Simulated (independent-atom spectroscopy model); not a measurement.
# Li₂H₆Pt: electron backscattering and penetration

Material: Li₂H₆Pt, density 4.857 g/cm³ (from a DFT-relaxed cell). Monte Carlo simulation with 6000 electron tracks, free-atom Dirac elastic cross sections and the Joy-Luo stopping power; no straggling, secondaries or channelling.

Beam tilt 0° from the normal.

```
beam (keV)  backscatter coefficient  mean exit energy / beam energy  depth holding 99 % of tracks (nm)  median deposition depth (nm)  radius holding 90 % of exits (nm)
        10                     0.41                            0.74                                670                           190                                330
        25                     0.43                            0.75                               2800                           810                               1500
        30                     0.44                            0.76                               3700                          1100                               2000
```

Run: 1.3 s of CPU time on 1 thread of Intel(R) Xeon(R) Processor @ 2.60GHz (shared host), peak memory 0.87 GiB.
